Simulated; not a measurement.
MgSe:
```xyz
4
Lattice="4.2569 0.0000 0.0000 -2.1284 3.6865 0.0000 0.0000 0.0000 6.8652" Properties=species:S:1:pos:R:3 pbc="T T T"
Mg     2.1284     1.2288     0.0140
Mg     0.0000     2.4577     3.4466
Se     2.1284     1.2288     4.2781
Se     0.0000     2.4577     0.8455
```

This is the PBE-relaxed structure.

Task: All from the unnamed program at the PBE level (PAW), unless another level is named. Estimate the electron effective mass.

Result: 0.18, 0.20, 0.20 mₑ (principal values).

Task: Predict the hole effective mass.

Result: 0.19, 3.4, 3.4 mₑ (principal values).

Task: Give the weight of the valence-edge state by species (Voronoi cells).

Result: Se 86 %, Mg 14 %.

Space group P6_3mc (wurtzite). The cell is a constructed one: a structure type filled with these elements; the Crystallography Open Database copy checked does not list it. COD files the formula under space group No. 225, so this cell is another polymorph or a model. Whether it is the stable phase at ambient conditions was not checked. The cell was relaxed with PBE under the symmetry of its start; whether a distortion lowers the energy is not shown. Spin–orbit coupling is left out wherever it is not named.

Potentials: the later of the program's two PAW sets.

Edges and masses are those of Kohn–Sham bands, whose gap is no quasiparticle gap.
